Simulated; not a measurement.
Ga₃Cu and its competing phases

Method: DFT PBE, scalar-relativistic, plane waves, PAW. Settings: cutoff 420 eV, Γ-centred meshes spaced at most about 0.3 Å⁻¹, and about 0.25 Å⁻¹ or finer for metals (2π included), Gaussian smearing. No spin polarisation.

The zero of energy is the elements' standard structures at the same level; no fitted shifts are applied.

These are static total energies at zero pressure.

The competitors are the elements and 6 reference phases of this chemical system (from databases or known types: Ga2Cu, Ga3Cu, Ga4Cu9, GaCu2, GaCu3, GaCu4), relaxed at the same level; other known phases may be missing.

The candidate was reached from: random cell.

```
CELL_PARAMETERS angstrom
2.05460 1.18622 4.87466
-2.05460 1.18622 4.87466
0.00000 -2.37245 4.87466
ATOMIC_POSITIONS crystal
Ga 0.50000 0.50000 0.50000
Ga 0.27230 0.27230 0.27230
Ga 0.72771 0.72771 0.72771
Cu 0.00000 0.00000 0.00000
```

Question: Is it stable, and against what?

Answer: Not stable. Its formation energy is 0.078 eV/atom. The lowest competing mixture at this composition is this:

```
phase       space group   source  share of atoms  ΔE_f (eV/atom)
   Ga                 -  element          0.2500         -0.0013
Ga2Cu  P4/mmm (No. 123)      COD          0.7500          -0.080
```

The lowest database cell of Ga (-0.0013) lies slightly below the reference, hence the non-zero entry.

The mixture lies at -0.060 eV/atom, and the candidate lies 138 meV/atom above it. The candidate matches no cell in the subsets of the Crystallography Open Database and the Materials Project at hand. It is metastable at best. Whether it is a true minimum wasn't tested by phonons.
